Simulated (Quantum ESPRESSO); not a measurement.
## Electric field gradients in SiO$_{2}$ (changed cell)

```
CELL_PARAMETERS angstrom
      5.02535     0.00000     0.00000
      0.00000     5.02535     0.00000
      0.00000     0.00000     6.76287
ATOMIC_POSITIONS crystal
  Si 0.19599 0.19599 0.00000
  Si 0.30401 0.69599 0.75000
  Si 0.80401 0.80401 0.50000
  Si 0.69599 0.30401 0.25000
  O  0.61166 0.73712 0.68569
  O  0.76288 0.11166 0.43569
  O  0.38834 0.26288 0.18569
  O  0.23712 0.88834 0.93569
  O  0.11166 0.76288 0.56431
  O  0.26288 0.38834 0.81431
  O  0.88834 0.23712 0.06431
  O  0.73712 0.61166 0.31431
```
The cell was made here from a computed Materials Project entry: strained by -2 % along the unique axis and by +1 % across it, atoms relaxed (PBE without dispersion, pw.x of a modified build of Quantum ESPRESSO, symmetry kept). The parent is SiO2 in P4₃2₁2. Stability against distortions was not tested.

Principal values are ordered |Vxx| ≤ |Vyy| ≤ |Vzz|, η = (Vxx − Vyy)/Vzz, and C_Q = eQVzz/h is given by its size. Cores are frozen. Against all-electron runs on small test molecules, this scheme's |Vzz| missed by −6 % on Si, −2 to +6 % on O.

Quadrupole moments taken as inputs (sizes, barn, from the tables of PySCF and pymatgen): ¹⁷O 0.0256.

**Question.** What do the calculations give at each independent site (field gradients by PBE PAW (JTH datasets; density from pw.x of Quantum ESPRESSO, gradients reconstructed from it by a script), 22.5 Ha, k-mesh 5×5×4 through Γ)?

**Answer.** 
```tsv
site	site symmetry	Vzz (10²¹ V/m²)	η_Q	∣C_Q∣ (MHz)
Si (atoms 1, 2, 3, 4)	2	0.45	0.11	–
O (atoms 5, 6, 7, 8, 9, 10, …)	1	9.16	0.23	5.67 (¹⁷O)
```
